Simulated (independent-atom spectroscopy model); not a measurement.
Calculated thin-foil intensities (RBEB ionisation, xraylib yields and rates) for an ideal detector. Only a fixed set of main lines is modelled (Kα, Kβ; from Sc Lℓ, Lη, Lα, Lβ1-4,6,15, Lγ1-3; from Gd Mα and Mβ, which are rough), and Siegbahn partners within 80 eV are merged at their weighted mean. Lines under 0.5 % are left out. Conditions: 200 keV beam, spectrum up to 20 keV.

**Question.** Every element of the compound shows at least one peak. Which elements are present, and in what ratio?

```
energy (keV)  relative intensity
       1.487                63.2
       1.554                0.84
       1.740               100.0
       1.836                 2.8
       4.121                 2.1
       4.529                0.66
       4.649                54.2
       5.042                24.1
       5.062                 3.7
       5.143                 5.7
       5.384                 8.9
       5.792                 4.0
       6.069                 2.2
```

In this model the signal per atom, relative to the largest, is 0.874 for the peak at 1.487, 0.922 for the peak at 1.740, 1.00 for the peak at 4.649.

**Answer.** La₃Al₄Si₆. Assignments: 1.487 Al Kα1,2, 1.554 Al Kβ1,3, 1.740 Si Kα1,2, 1.836 Si Kβ1,3, 4.121 La Lℓ, 4.529 La Lη, 4.649 La Lα1,2, 5.042 La Lβ1, 5.062 La Lβ4, 5.143 La Lβ3, 5.384 La Lβ2,15, 5.792 La Lγ1, 6.069 La Lγ2,3. Intensity over signal per atom gives Al 63.2/0.874 ≈ 72, Si 100.0/0.922 ≈ 110, La 54.2/1.00 ≈ 54, in the ratio 4 : 6 : 3.
